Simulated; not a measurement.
**Calculated with an electronic-structure code: CaAg₂Ir₂, settings compared**

Launch command:

```bash
dft run input.yaml --threads 1 --pin off --max-ram 2560MiB --backend cpu --events-out ev --progress --plain --runs-dir out
```

Input:

```yaml
crystal:
  lattice:
    - [0.0, 5.203924, 3.30382]
    - [0.0, -5.203924, 3.30382]
    - [6.0303, 0.0, -3.30382]
  atoms:
    - { symbol: Ag, position: [0.3202, 0.6798, 0.0] }
    - { symbol: Ag, position: [0.6798, 0.3202, 0.0] }
    - { symbol: Ag, position: [0.4298, 0.5702, 0.5] }
    - { symbol: Ag, position: [0.0702, 0.9298, 0.5] }
    - { symbol: Ir, position: [0.371, 0.371, 0.742] }
    - { symbol: Ir, position: [0.629, 0.629, 0.258] }
    - { symbol: Ir, position: [0.379, 0.879, 0.758] }
    - { symbol: Ir, position: [0.121, 0.621, 0.242] }
    - { symbol: Ca, position: [0.0, 0.0, 0.0] }
    - { symbol: Ca, position: [0.75, 0.25, 0.5] }
  symmetry: { tolerance: 0.0003 }
kpoints:
  mp_grid: { grid: [4, 4, 4], shift: [0, 0, 0] }
magnetization:
  spin_polarized: false
scf:
  occupations: { method: gaussian, width: 0.0536 }
hamiltonian:
  pseudopotentials: { kind: paw }
  xc: r2scan
basis:
  ecutwfc: 500
output:
  forces: true
  stress: true
  eigenvalues: true
```

Origin of the cell: a known structure type with other elements, at an estimated volume, so it need not be a known compound.

Output of this run (shortened):

```
Pseudopotentials: kind: paw
Pseudopotential: Ag, paw, valence charge 19, recommended cutoff 500 eV (meta_gga), Ag.paw
Pseudopotential: Ir, paw, valence charge 17, recommended cutoff 500 eV (meta_gga), Ir.paw
Pseudopotential: Ca, paw, valence charge 10, recommended cutoff 500 eV (meta_gga), Ca.paw
Functional definition: r2SCAN
  exchange = r2scan_x(k0 = k0, k1 = k1, a1 = a1)
  correlation = r2scan_c
Crystal: 10 atoms, lattice volume = 207.356 Å³
Basis set: ecut = 500 eV, 5295 PW (Γ), exchange–correlation on 180×180×216 points (64 copies of the dense FFT grid, shifted against one another)
Bands: 99, of which v1, the nominal top of the filled ones, is band 82 counted from 1 (81 counted from 0)
Symmetry: 8 space group operations
[… 11 lines left out …]
Initial density: superposition of atomic densities (neutral atoms: chi_scale 0, normalization atom), corrected by the library's trained network
Functional: x = r2scan, c = r2scan; τ floored in thin density (d = 2e-4 eV/Å³)
SCF iter   1: F=—  HF=-81842.263620 eV  Δρ=1.52e-2  dr2=6.73e-1  dr2_τ=3.24e-1  defer=49
SCF iter   2: F=—  HF=-81842.347864 eV  Δρ=6.87e-3  dr2=8.57e-2  dr2_τ=3.73e-2  defer=183
SCF iter   3: F=—  HF=-81842.347991 eV  Δρ=3.25e-3  dr2=4.28e-2  dr2_τ=1.67e-3  defer=183
SCF iter   4: F=—  HF=-81842.343181 eV  Δρ=1.95e-3  dr2=1.32e-2  dr2_τ=1.66e-4  defer=183
SCF iter   5: F=—  HF=-81842.341944 eV  Δρ=1.08e-3  dr2=3.87e-3  dr2_τ=8.67e-5  defer=183
SCF iter   6: F=—  HF=-81842.341312 eV  Δρ=4.92e-4  dr2=7.95e-4  dr2_τ=1.06e-5  defer=183
SCF iter   7: F=—  HF=-81842.341186 eV  Δρ=1.44e-4  dr2=5.11e-5  dr2_τ=3.60e-6  defer=183
SCF iter   8: F=—  HF=-81842.340937 eV  Δρ=4.19e-5  dr2=2.87e-6  dr2_τ=3.78e-7  defer=183
SCF iter   9: F=—  HF=-81842.340937 eV  Δρ=1.08e-5  dr2=1.86e-7  dr2_τ=1.97e-8  defer=183
SCF iter  10: F=-81842.340938 eV  HF=-81842.340938 eV  Δρ=2.89e-6  dr2=1.25e-8  dr2_τ=1.22e-9
SCF 1 converged in 10 iterations: F = -81842.340938 eV  dr2 = 1.25e-8
SCF converged after 10 iterations
Free energy (F): -81842.340938 eV
Harris-Foulkes:  -81842.340938 eV  (|F-HF|=8.38e-9)
Internal energy: -81842.312884 eV  (E = F + TS)
E sigma→0 (E₀):  -81842.326911 eV
Entropy (-TS):   -0.028054 eV (-2.805 meV/atom)
Fermi energy:    14.176396 eV
--- Per-component energies (eV) ---
  E_band       = -2570.600940
  E_kinetic    = 5189.104262
  E_local      = -22700.348251  (includes V_loc(G=0)·N_el)
  E_nonlocal   = 749.549153
  E_hartree    = 9787.810094
  E_xc         = -2015.161674
  E_vxc        = -2786.520997  (∫ρ·V_xc dr)
  E_paw        = -54412.382272  (= ΣΔE_a)
  E_vpaw       = -2783.558241  (= ΣTr[D̂ρ^β])
  E_aug_tail   = 0.000179  (compensation charges beyond the density's cutoff)
  E_vtau       = 185.550767  (kinetic-family band-sum trace: ∫τ·v_τ [+ j·A + Jᵃ·Aᵃ] dr)
  E_ewald      = -18437.138228
  E_core_change = -3.746148  (= ΣΔE_core)
  E_smearing   = -0.028054  (= −TS)
  Σ components = -81842.340938   (vs F -81842.340938, Δ=0.00e0)
--- Forces (eV/Å), atoms counted from 1 ---
  atom   1  Ag     0.000000    -1.097375     0.000000
[… 4 lines left out …]
  atom   6  Ir    -2.792767    -0.000000     0.000000
  atom   7  Ir    -2.792767     0.000000     0.000000
  atom   8  Ir     2.792767     0.000000     0.000000
  atom   9  Ca     0.000000     0.000000     0.000000
  atom  10  Ca     0.000000     0.000000     0.000000
  max |Σ_I F_I| component: 4.44e-16 eV/Å
--- Stress (GPa, compression-positive) ---
       30.353321       0.000000       0.000000
        0.000000      19.097596       0.000000
        0.000000       0.000000      19.255244
  P = ⅓ Tr σ = 22.9021 GPa (229.021 kbar)
```

The same input was run again with these changes:

1. `kpoints.mp_grid.shift` [0, 0, 0] → [0.5, 0.5, 0.5]
2. `hamiltonian.xc` r2scan → pbe; `scf.occupations.method` gaussian → fermi_dirac; `scf.occupations.width` 0.0536 → 0.025
3. `basis.xc_grid` default → 1
4. `crystal.symmetry` misspelt as symmetr; `scf.max_iter` default → 50

```json
{"run": "base", "end": "converged", "SCF iterations": "10", "P (GPa)": "22.90", "max force component (eV/Å)": "2.793", "moment (μB)": "–", "ΔE(σ→0) (meV/atom)": "0"}
{"run": "1", "end": "converged", "SCF iterations": "10", "P (GPa)": "22.91", "max force component (eV/Å)": "2.802", "moment (μB)": "–", "ΔE(σ→0) (meV/atom)": "2.49"}
{"run": "2", "end": "converged", "SCF iterations": "9", "P (GPa)": "25.94", "max force component (eV/Å)": "2.767", "moment (μB)": "–", "ΔE(σ→0) (meV/atom)": "–"}
{"run": "3", "end": "converged", "SCF iterations": "10", "P (GPa)": "22.90", "max force component (eV/Å)": "2.793", "moment (μB)": "–", "ΔE(σ→0) (meV/atom)": "-0.06"}
{"run": "4", "end": "input refused", "SCF iterations": "0", "P (GPa)": "–", "max force component (eV/Å)": "–", "moment (μB)": "–", "ΔE(σ→0) (meV/atom)": "–"}
```

Energies are compared only where functional, datasets, charge and starting cell are the same.

Caveats of the base run: no moments, though an odd count or open d shells may carry them; no spin-orbit coupling, though heavy elements are present; the k mesh is coarse if the cell is a metal.

The base run ran for 70 s of wall time on 1 CPU thread(s) of a shared host, from the program's own first density.
